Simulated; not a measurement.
ZnF$_{2}$:
```yaml
crystal:
  lattice:
    - [4.71717, 0.00000, 0.00000]
    - [0.00000, 4.71717, 0.00000]
    - [0.00000, 0.00000, 3.12864]
  atoms:
    - { symbol: Zn, position: [0.00000, 0.00000, 0.00000] }
    - { symbol: Zn, position: [0.50000, 0.50000, 0.50000] }
    - { symbol: F, position: [0.30384, 0.30384, 0.00000] }
    - { symbol: F, position: [0.19616, 0.80384, 0.50000] }
    - { symbol: F, position: [0.69616, 0.69616, 0.00000] }
    - { symbol: F, position: [0.80384, 0.19616, 0.50000] }
```

Relaxed with PBEsol.

Give the optical modes at the zone centre with their infrared activity from DFPT, PBEsol in a plane-wave PAW code.

Transverse frequencies, without the LO–TO term; a row sums one degenerate level.

```csv
ω (cm⁻¹),degeneracy,IR ((D/Å)²/amu),activity,symmetry
63,1,0.00,IR-inactive,B1g
115,1,0.00,IR-inactive,B1u
161,2,7.91,IR,Eu
238,2,0.59,IR,Eu
239,2,0.00,IR-inactive,Eg
239,1,0.00,IR-inactive,A2g
292,1,11.35,IR,A2u
329,1,0.00,IR-inactive,A1g
352,1,0.00,IR-inactive,B1u
373,2,12.60,IR,Eu
504,1,0.00,IR-inactive,B2g
```

How high does the top mode go among those that the LO–TO term moves?

488 cm⁻¹ for q along x, 488 cm⁻¹ for q along y, 464 cm⁻¹ for q along z.

Space group P4_2/mnm (rutile). The PBEsol relaxation kept the symmetry of its start; of distortions, only those at the zone centre were tested.

Potentials: the later of the program's two PAW sets.
